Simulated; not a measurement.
An input:

Input:
```yaml
crystal:
  lattice:
    - [4.3845459051, 0.0, 0.0]
    - [0.0, 4.3845459051, 0.0]
    - [0.0, 0.0, 4.3845459051]
  atoms:
    - { symbol: Pm, position: [0.0, 0.0, 0.0] }
    - { symbol: As, position: [0.0, 0.5, 0.5] }
    - { symbol: As, position: [0.5, 0.0, 0.5] }
    - { symbol: As, position: [0.5, 0.5, 0.0] }
kpoints:
  mp_grid: { grid: [9, 9, 9] }
hamiltonian:
  xc: r2scan
  pseudopotentials: { kind: paw }
magnetization: { spin_polarized: true }
scf:
  occupations: { method: gaussian, width: 0.05 }
relax:
  f_tol: 0.01
  max_steps: 60
  cell: { stress_tol: 0.008 }
output: { eigenvalues: true, populations: true }
```

Task: How many symmetry operations and irreducible k-points will the run report?

Result: 48 operations, 35 of 729 k-points.

Task: With a cutoff of 590 eV, how many plane waves at Γ?

Result: 2777.

It took very roughly 3 core-minutes on shared server cores.

Space group Pm-3m (Cu3Au type). The first step of the workflow began from a Materials Project structure, measured or hypothetical; the Crystallography Open Database copy checked does not list it. Its standing as an ambient phase is unchecked. The r²SCAN relaxation kept the symmetry of its start; its stability against distortions is not shown here. The run started spin-polarised, from site moments omitted from the input above, and ended ferromagnetic, the only order run, not a proven ground state. The cell computed holds one magnetic atom, so no antiferromagnetic order was within reach. The 4f shell is in the valence, and the state reached may lie above the lowest one. No Hubbard U is applied. Spin–orbit coupling is left out wherever it is not named.

Potentials: the later of the program's two PAW sets.

The program is a plane-wave DFT code.
